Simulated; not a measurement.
According to PBEsol in a plane-wave PAW code, NbCuN2 in the trigonal phase (R-3m; Nb on 3b, Cu on 3a, N on 6c) relaxes to a = 3.121 Å, c = 17.300 Å. Nb has 6 nearest neighbours from 2.09 Å (octahedral); Cu has 2 nearest neighbours from 1.82 Å (linear). Its formation energy from the elements is -0.50 eV/atom, with no fitted shifts.

The Kohn–Sham gap is 0.14 eV (indirect). The valence maximum lies at T and the conduction minimum at L (3 equivalent valleys). The screened hybrid HSE06 puts the gap at 1.11 eV. Gap from PBEsol with spin–orbit coupling: 0.10 eV. The electron mass is 0.12, 0.29, 1.0 mₑ (principal values). The magnetic state found is non-magnetic (starting moments vanished).

The bulk modulus is 209 GPa. The relaxed-ion elastic constants in GPa are C11 = 361, C12 = 94.6, C13 = 134, C14 = 0.6, C33 = 512, C44 = 11.8. Perturbation theory gives ε∞ = 22.0 (xx = yy), 17.3 (zz). Letting the ions move raises it to ε0 = 250 (xx = yy), 25.2 (zz). Born charges are Nb +8.09, Cu +0.24, N -4.16 e. Without the LO–TO term the highest mode at Γ lies at 774 cm⁻¹.

The start of the workflow was typed in or built on a structure type; neither database checked (COD, Materials Project) lists it. Whether it is the stable phase at ambient conditions was not checked. The cell was relaxed with PBEsol under the symmetry of its start; of distortions, only those at the zone centre were tested. The workflow began spin-polarised and lost its moments. The references are the lowest solids computed at this level, not always the standard phases (solids in place of the gases). Spin–orbit coupling is left out wherever it is not named.

Potentials: the earlier of the program's two PAW sets. The files were generated under PBE; for other functionals the program regenerates the frozen cores, and for LDA and PBEsol the local potential too.
